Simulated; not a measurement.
ZnCu:
```
CELL_PARAMETERS angstrom
      2.86921     0.00000     0.00000
      0.00000     2.86921     0.00000
      0.00000     0.00000     2.86921
ATOMIC_POSITIONS crystal
  Zn 0.50000 0.50000 0.50000
  Cu 0.00000 0.00000 0.00000
```

Relaxed with LDA. Special points in fractions of this cell's reciprocal vectors: Γ (0.000, 0.000, 0.000); X (0.000, 0.500, 0.000); M (0.500, 0.500, 0.000); R (0.500, 0.500, 0.500).

Q: List the band energies nearest the Fermi level at these points for LDA (plane waves, PAW).

A: In eV from the Fermi level; about four levels below and three above (degenerate sets whole), none deeper than 8.9 eV; points with the same levels are listed once.

| k | below | above |
|---|---|---|
| Γ | -3.84 -3.84 -2.91 -2.91 -2.91 | 6.37 6.37 6.37 |
| X | -3.56 -3.56 -3.02 -2.11 | 12.27 12.27 12.85 12.85 |
| M | -3.06 -3.06 -2.65 -2.17 -2.17 | 2.04 2.34 14.59 |
| R | -4.71 -4.71 -4.71 -2.62 -2.62 | 4.20 4.51 4.51 4.51 |

Space group Pm-3m (CsCl type). The cell was relaxed with LDA under the symmetry of its start. The run is not spin-polarised.

Potentials: the earlier of the program's two PAW sets. The files were generated under PBE; for other functionals the program regenerates the frozen cores, and for LDA and PBEsol the local potential too.
